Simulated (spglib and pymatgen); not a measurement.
CoSn in P6/mmm

Space group P6/mmm (No. 191); a = 5.246 Å, b = 5.246 Å, c = 4.188 Å, α = 90.00°, β = 90.00°, γ = 120.00°

```json
[
 {"atom": "Co", "site": "3f", "symmetry": "mmm", "x": "0.0000", "y": "0.5000", "z": "0.0000"},
 {"atom": "Sn", "site": "2d", "symmetry": "-6m2", "x": "0.3333", "y": "0.6667", "z": "0.5000"},
 {"atom": "Sn", "site": "1a", "symmetry": "6/mmm", "x": "0.0000", "y": "0.0000", "z": "0.0000"}
]
```

Do the factor-group analysis of the Γ-point phonons.

Point group 6/mmm, 6 atoms in the primitive cell, 18 modes. Γ = B1g + E2g + 3A2u + B1u + B2u + 4E1u + E2u. Acoustic: A2u + E1u. IR active: 2A2u + 3E1u. Raman active: E2g. Silent: B1g + B1u + B2u + E2u. (Labels as in phonopy's character tables, standard setting.)

Coordinates from mp-20536 of the Materials Project (computed, not measured). (spglib and pymatgen; tolerance 0.01 Å.)
